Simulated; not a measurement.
# Which arrangement of a defect in antifluorite Li2S is lowest?

Calculated with an electronic-structure code (density functional theory, PAW, plane waves); no spin–orbit coupling unless a column names it. Supercell Li62Sn2S32, charge 0, a = 11.314 Å, b = 11.314 Å, c = 11.314 Å, α = 90.00°, β = 90.00°, γ = 90.00°, the single k point (¼, ¼, ¼) without its symmetry partners. All starts hold the same atoms, so total energies compare directly. Each was relaxed with PBEsol in a fixed cell; other functionals are single points on PBEsol atoms.

Starts (places in fractions of the cell):
- start 1: Sn started on a Li site and Sn started on a Li site, 4.90 Å apart on the ideal sites at (0.375, 0.625, 0.625; 0.125, 0.375, 0.375)
- start 2: Sn started on a Li site and Sn started on a Li site, 2.83 Å apart on the ideal sites at (0.375, 0.625, 0.625; 0.125, 0.625, 0.625)
- start 3: Sn started on a Li site and Sn started on a Li site, 4.00 Å apart on the ideal sites at (0.375, 0.625, 0.625; 0.125, 0.375, 0.625)
- start 4: Sn started on a Li site and Sn started on a Li site, 9.80 Å apart on the ideal sites at (0.375, 0.625, 0.625; 0.875, 0.125, 0.125)

Q: Which start is likely to end lowest, and by about how much?

A: PBEsol: start 2, by 0.15 eV over the next; r²SCAN: start 2, by 0.20 eV over the next; HSE06: start 2, by 0.20 eV over the next.

```csv
start,PBEsol energy above the lowest (eV),r²SCAN energy above the lowest (eV),HSE06 energy above the lowest (eV),"moment (μB; PBEsol, HSE06)",nearest atoms at the end (Å)
start 1,0.38,0.46,0.41,0 (no spin),"S 2.72, S 2.72, S 2.72, Li 2.93"
start 2,0.00,0.00,0.00,0 (no spin),"S 2.54, Li 2.69, S 2.70, Li 2.77"
start 3,0.15,0.20,0.20,0 (no spin),"S 2.68, S 2.75, S 2.75, Li 2.90"
start 4,1.59,1.87,1.91,0 (no spin),"Li 2.67, S 2.68, S 2.69, S 2.70"
```

The functionals agree on the lowest. By HSE06 the Boltzmann weight of the second against the lowest is about 0.09 at 1000 K, before site counts and vibrations. In start 2 an atom moved over 1.2 Å, so the end is another structure than the start's name says. Two or more spare electrons ran without spin, so states with unpaired spins weren't tried; where they sit decides much of these differences.

Nearest atoms count from the first placed atom, else from the first vacant site. Each end is a point of small forces, not tested as a minimum, and a lower structure may exist that no start reached.

Run times: 12 timed runs behind this (inputs of 96 atoms) needed 7.1 to 40 s of wall time each (median 17 s), on one NVIDIA H100 GPU, with 4 threads of AMD EPYC 7R13. Among them: r2SCAN single point (4 runs), 7.1 to 12 s each; PBEsol relaxation (3 runs), 16 to 28 s each; HSE06 single point (4 runs), 34 to 40 s each. Launch command: `dft run in.yaml --threads 4 --pin off --max-ram 42750MiB --runs-dir r --events-out ev --progress --plain --backend cuda --devices 0, --max-vram 37GiB`. Each time covers all that its run computed. The hosts were shared with other jobs. The program was a development build.
